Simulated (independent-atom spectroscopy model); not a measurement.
**Electron-excited X-ray lines of SrLi₂SnS₄**

Material: SrLi₂SnS₄, density 3.296 g/cm³ (from a cell in the Crystallography Open Database). Simulated for a thin foil from relativistic binary-encounter-Bethe cross sections with tabulated yields, Coster-Kronig feeding and branching; no absorption or detector response. Only a fixed set of main lines is modelled (Kα, Kβ; from Sc Lℓ, Lη, Lα, Lβ1-4,6,15, Lγ1-3; from Gd Mα and Mβ, which are rough), and Siegbahn partners within 80 eV are merged at their weighted mean. Lines under 0.5 % are left out.

Conditions: 60 keV beam, spectrum up to 20 keV.

Peaks as energy (keV) (assignment, relative intensity): 1.582 (Sr Lℓ, 1.1), 1.806 (Sr Lα1,2, 28.6), 1.872 (Sr Lβ1, 12.2), 1.943 (Sr Lβ3,4, 1.7), 2.307 (S Kα1,2, 100.0), 2.464 (S Kβ1,3, 6.2), 3.045 (Sn Lℓ, 0.92), 3.443 (Sn Lα1,2, 24.5), 3.663 (Sn Lβ1, 10.3), 3.734 (Sn Lβ3,4, 4.3), 3.905 (Sn Lβ2,15, 2.9), 4.132 (Sn Lγ1, 1.2), 4.376 (Sn Lγ2,3, 0.84), 14.142 (Sr Kα1,2, 10.4), 15.832 (Sr Kβ1,3, 1.6).

No peak is listed for Li: its lines are not excited, lie outside the range or fall under the cut.
